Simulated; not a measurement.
# Th3Mn (antiAuCu3 structure)

Method: PBEsol, scalar-relativistic; collinear spin; PAW, 420 eV, Γ-centred 8×8×8 mesh, 0.05 eV Gaussian smearing. The datasets are the program's generated set soft_2.

```xyz
4
Lattice="4.7645 0.0000 0.0000 0.0000 4.7645 0.0000 0.0000 0.0000 4.7645" Properties=species:S:1:pos:R:3 pbc="T T T"
Th    0.0000    2.3822    2.3822
Th    2.3822    2.3822    0.0000
Th    2.3822    0.0000    2.3822
Mn    0.0000    0.0000    0.0000
```

The start was a prototype's sites filled with these elements, not a measured cell.

Magnetic state: ferromagnetic, site spin moments Mn 3.97 μB.

The cell above was scaled in volume, its shape and atoms being fixed by the lattice's symmetry. Energies are counted from the cell above.

Cell and atoms are those of this level's equilibrium.

```json
{"V (Å³/atom)": "25.957", "ΔE (meV/atom)": "9.31", "P from the stress (GPa)": "2.85"}
{"V (Å³/atom)": "26.498", "ΔE (meV/atom)": "2.23", "P from the stress (GPa)": "1.35"}
{"V (Å³/atom)": "27.038", "ΔE (meV/atom)": "0.00", "P from the stress (GPa)": "-0.01"}
{"V (Å³/atom)": "27.579", "ΔE (meV/atom)": "2.11", "P from the stress (GPa)": "-1.23"}
{"V (Å³/atom)": "28.120", "ΔE (meV/atom)": "8.19", "P from the stress (GPa)": "-2.35"}
```

Q: Do the energies and the pressures agree? Compare −ΔE/ΔV between neighbouring points (1 meV/Å³ = 0.1602 GPa) with the mean of their pressures.

A: 
| interval (Å³/atom) | −ΔE/ΔV (GPa) | mean P (GPa) |
| --- | --- | --- |
| 25.96 to 26.50 | 2.1 | 2.1 |
| 26.50 to 27.04 | 0.7 | 0.7 |
| 27.04 to 27.58 | -0.6 | -0.6 |
| 27.58 to 28.12 | -1.8 | -1.8 |
They differ by 0.01 GPa at most.

Q: What do the two routes give for V0, B0 and B0′?

A: A third-order Birch–Murnaghan fit of the energies: V0 = 27.04 Å³/atom, B0 = 65 GPa, B0′ = 4.0. A polynomial of P in ln V, with B = −dP/d ln V at P = 0: V0 = 27.04 Å³/atom, B0 = 64 GPa, B0′ = 3.9.

The largest spin moment goes from 3.87 to 4.06 μB along the curve.

B0·V0 = 64.6 GPa × 27.04 Å³ = 10.91 eV/atom sets the scale: near the minimum ΔE ≈ ½ B0 V0 x², with x = V/V0 − 1, and a pressure of 0.6 GPa squeezes the volume by about 1 %. At the ends of the curve: x = −4.0 % predicts 8.7 meV/atom and the run gives 9.3; x = +4.0 % predicts 8.7 meV/atom and the run gives 8.2. Compression costs more and expansion less than the parabola says, since the crystal stiffens as it shrinks; B0′ measures that.

The moment grows with the volume: wider spacing narrows the bands, and exchange then polarises them more fully.

Spin–orbit coupling, which matters for such heavy elements, is left out. The run wasn't fully tested for a lower electronic state. Site moments are of spin, integrated over atomic spheres. No antiparallel order was tried. The run is a metal.

Time and hardware: 5 of the runs behind this (inputs of 4 atoms) took 11 to 24 s of wall time each (median 11 s), on 4 threads (processor not recorded). The program was a development build.
